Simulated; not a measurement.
Relaxed-ion elastic tensor of CdCl2 in space group R-3m (No. 166; Cd on 3a, Cl on 6c) in GPa (Voigt order), plane-wave PAW r²SCAN; density 3.88 g/cm³, 26.14 Å³ per atom.

|  | 1 | 2 | 3 | 4 | 5 | 6 |
|---|---|---|---|---|---|---|
| 1 | 53.8 | 19.7 | 5.6 | -0.9 | 0.0 | 0.0 |
| 2 | 19.7 | 53.8 | 5.6 | 0.9 | 0.0 | 0.0 |
| 3 | 5.6 | 5.6 | 11.0 | 0.0 | 0.0 | 0.0 |
| 4 | -0.9 | 0.9 | 0.0 | 3.4 | 0.0 | 0.0 |
| 5 | 0.0 | 0.0 | 0.0 | 0.0 | 3.4 | -0.9 |
| 6 | 0.0 | 0.0 | 0.0 | 0.0 | -0.9 | 17.1 |

Question: Is the crystal mechanically stable?

Answer: Yes: the smallest eigenvalue of C is 3.3 GPa.

Question: Work out the Voigt, Reuss and Hill averages.

Answer: K_V = 20.0, K_R = 10.2, K_H = 15.1; G_V = 10.6, G_R = 5.7, G_H = 8.1 GPa.

Question: Give Young's modulus, Poisson's ratio, Pugh's ratio and the universal anisotropy index.

Answer: E = 9KG/(3K + G) = 20.7 GPa; ν = 0.27; K/G = 1.85 (ductile by the Pugh limit of 1.75); A_U = 5G_V/G_R + K_V/K_R − 6 = 5.34.

Question: Estimate the sound speeds and the Debye temperature.

Answer: v_l = √((K + 4G/3)/ρ) = 2590 m/s, v_t = √(G/ρ) = 1450 m/s, mean 1610 m/s; Θ = (h/k)(3n/4πV)^(1/3) v_m = 162 K.

Question: Solve the Christoffel equation for the three sound speeds along x, y, z.

Answer: Eigenvalues of C_ijkl n_j n_l equal ρv². In km/s, slowest first: x 0.92, 2.10, 3.72; y 0.93, 2.10, 3.72; z 0.93, 0.93, 1.68.

Question: How much does each axis shrink under pressure?

Answer: Linear compressibilities β_i = Σ_j S_ij (j = 1 to 3): x 7.3, y 7.3, z 84 per TPa.

The cell is a constructed one: a structure type filled with these elements; the Crystallography Open Database files this formula in space group No. 166, but the cells were not matched. Its standing as an ambient phase is unchecked. The r²SCAN relaxation kept the symmetry of its start; its stability against distortions is not shown here. A crystal of weakly bound layers computed without a dispersion correction: the cell and the soft elastic constants depend strongly on that.

Potentials: the later of the program's two PAW sets.
